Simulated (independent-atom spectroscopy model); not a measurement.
**Angle-resolved photoemission from 1.9 nm Ru on SiC**

Simulated: angle-resolved photoelectron peak ratio of a uniform film on a substrate, with effective attenuation lengths from TPP-2M inelastic mean free paths (nominal band gaps) corrected for elastic scattering by the single-scattering albedo, Dirac-Hartree-Slater cross sections, magic-angle geometry in the dipole approximation. Angles are from the surface normal. Film Ru (11.76 g/cm³) on SiC (3.21 g/cm³), photon energy 5414.7 eV, peaks Ru 2p3/2 (film) and Si 1s (substrate).

Attenuation lengths: 2.50 nm for the film peak in the film, 3.34 nm for the substrate peak in the film and 5.94 nm in the substrate.

The ratio is R = R∞·[1 − exp(−d/(L_f cos θ))]/exp(−d/(L_s cos θ)), with L_f and L_s the first two lengths and R∞ = 2.423 the ratio of the bulk signals, which holds the third.

```csv
emission angle (°),film/substrate ratio
0,2.28
10,2.32
20,2.46
30,2.73
40,3.20
45,3.57
50,4.07
55,4.79
```
